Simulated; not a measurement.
A starting guess for C:

```
CELL_PARAMETERS angstrom
      0.00000     1.78500     1.78500
      1.78500     0.00000     1.78500
      1.78500     1.78500     0.00000
ATOMIC_POSITIONS crystal
  C  0.50000 0.50000 0.50000
  C  0.75000 0.75000 0.75000
```

What pressure does DFT-r²SCAN+D4 with PAW potentials find here?

-5.8 GPa.

Cell and atoms are relaxed under the start's symmetry. What changes?

The volume shrinks by 1.3 % and the energy changes by -1 meV/atom; space group Fd-3m. Structure at the end of this first relaxation, on an 11×11×11 k-mesh:
```
CELL_PARAMETERS angstrom
      0.00000     1.77724     1.77724
      1.77724     0.00000     1.77724
      1.77724     1.77724     0.00000
ATOMIC_POSITIONS crystal
  C  0.50000 0.50000 0.50000
  C  0.75000 0.75000 0.75000
```

Symmetry was held in the r²SCAN+D4 relaxation.

Potentials: the later of the program's two PAW sets.
